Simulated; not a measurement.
One crystal and one scan (scan of one atom of the cell) at two levels, PBE (plane waves to 420 eV, PAW, scalar-relativistic) and PBEsol (plane waves to 420 eV, PAW, scalar-relativistic), each from its own relaxed cell and on its own mesh.

The crystal is TiPbO3 (cubic perovskite); one O atom of a 5-atom cell moves by s along Cartesian x, with its periodic images.

Energies are smeared free energies. Spin-orbit coupling is left out, though Pb is heavy. The PAW data are the program's earlier set. This is a high-temperature form of TiPbO3. TiPbO3 is run without spin polarisation. TiPbO3 was relaxed with its symmetry unable to fall. Both scans cover s from -0.590 to 0.590 Å.

```tsv
quantity	run 1	run 2
Lattice constant a (Å)	3.920	3.967
Band gap of the relaxed cell, no spin-orbit coupling (eV)	1.58	1.66
Energy at s = 0.590 Å (meV/cell)	695	688
Force along the line at s = -0.590 Å (eV/Å)	2.720	2.637
Force constant k = d²E/ds² at s = 0 (finite differences) (eV/Å²)	3.19	3.31
```

Task: Which run is which level?

Result: Run 2 is PBE, run 1 is PBEsol. PBE gives the higher value for: lattice constant a; band gap of the relaxed cell, no spin-orbit coupling; force constant k = d²E/ds² at s = 0. PBE gives the lower value for: force along the line at s = -0.590 Å. They agree on: energy at s = 0.590 Å (within 1.5 %). Both give the same symmetry of the curve: even: the same for both signs.

(For displaced atoms, the force is minus the slope of the energy, and its curvature is a force constant, which sets phonon frequencies.)
